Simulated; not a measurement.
Structure search: one LiBH4 candidate

These are results of an electronic-structure code, DFT PBE, scalar-relativistic, plane waves, PAW, not measurements. Cutoff 420 eV, Gaussian smearing, Γ-centred meshes. Cell and atoms relax first on a coarse mesh and then on a converged one. In between, the cell is made exact in the group found at 0.06 Å. The steps can't lower the symmetry of their start. No spin polarisation.

A trial structure of LiBH4 was built thus: 4-connected net, bridging atoms on its edges, bridges bent (Aea2, No. 41). Its size is a rough estimate.

Space group Aea2 (No. 41). a = 9.350 Å, b = 6.444 Å, c = 6.519 Å, α = 90.00°, β = 90.00°, γ = 90.00°
```json
{"atom": "Li", "site": "8b", "symmetry": "1", "x": "0.1302", "y": "0.6926", "z": "0.0621"}
{"atom": "B", "site": "8b", "symmetry": "1", "x": "0.6302", "y": "0.1926", "z": "0.9379"}
{"atom": "H", "site": "8b", "symmetry": "1", "x": "0.2784", "y": "0.8051", "z": "0.0092"}
{"atom": "H", "site": "8b", "symmetry": "1", "x": "0.1482", "y": "0.4885", "z": "0.9566"}
{"atom": "H", "site": "8b", "symmetry": "1", "x": "0.1443", "y": "0.2265", "z": "0.7842"}
{"atom": "H", "site": "8b", "symmetry": "1", "x": "0.9770", "y": "0.6935", "z": "0.9744"}
```

The zero of energy is the elements' standard structures at the same level (H₂ as a molecule); no fitted shifts are applied.

Question: Describe the relaxed structure.

Answer: The symmetry stays Aea2 (No. 41). The volume per atom grows by 4.7 %, from 8.2 to 8.6 Å³. The shortest distance goes from 0.97 Å (B–H) to 1.22 Å (B–H). The energy falls by about 0.56 eV/atom (the start's value is from the coarse mesh). The end is written in a standard setting, so origin, axes and order of atoms can differ from the start's. Conventional cell: a = 8.869 Å, b = 6.863 Å, c = 6.758 Å. 

```xyz
24
Lattice="8.8685 0.0000 0.0000 0.0000 3.4316 3.3792 0.0000 -3.4316 3.3792" Properties=species:S:1:pos:R:3 pbc="T T T"
Li    1.3349    1.2259    4.0621
Li    7.5336   -1.2259    4.0621
Li    5.7691    2.2057    4.0621
Li    3.0994   -2.2057    4.0621
B     5.4008   -1.9327    2.8764
B     3.4677    1.9327    2.8764
B     0.9665   -1.4989    2.8764
B     7.9020    1.4989    2.8764
H     3.2226    2.4922    3.9411
H     1.0875   -0.7148    1.9489
H     1.7291   -2.4542    2.7229
H     0.1520    1.9883    2.8609
H     5.6459   -2.4922    3.9411
H     8.7165   -1.9883    2.8609
H     7.1394    2.4542    2.7229
H     7.7811    0.7148    1.9489
H     6.1633   -0.9774    2.7229
H     5.5217    0.7148    5.3282
H     4.5863    1.4433    2.8609
H     7.6569    0.9394    3.9411
H     4.2823   -1.4433    2.8609
H     3.3468   -0.7148    5.3282
H     2.7052    0.9774    2.7229
H     1.2116   -0.9394    3.9411
```

Question: How does it come out in energy, and is it a metal?

Answer: The energy over the elements is −0.311 eV/atom and the gap on the 4×6×6 mesh of the 24-atom cell is 6.20 eV.

A negative formation energy is needed for stability but isn't enough: competing phases decide.

The last run used Gaussian smearing of 0.02 eV. Kohn–Sham gaps at this level usually fall short of measured ones. With hydrogen, zero-point motion can shift formation energies by some tens of meV/atom. A later test with randomly moved atoms ended 8 meV/atom lower on a coarse mesh, in P1 at a loose tolerance, which is no clear verdict on its stability.

Wall-clock times with 24 atoms in the input, where recorded: PBE single point, 8.1 s; PBE cell relaxation (2 runs), 2.8 to 17 min each. They ran on one thread of Arm Neoverse V1. Launch command: `dft run input.yaml --threads 1 --pin off --max-ram 2560MiB --backend cpu --events-out ev --progress --plain --runs-dir out`. The times give a sense of scale, and aren't a controlled comparison. The hosts were shared with other jobs. The program was a development build.
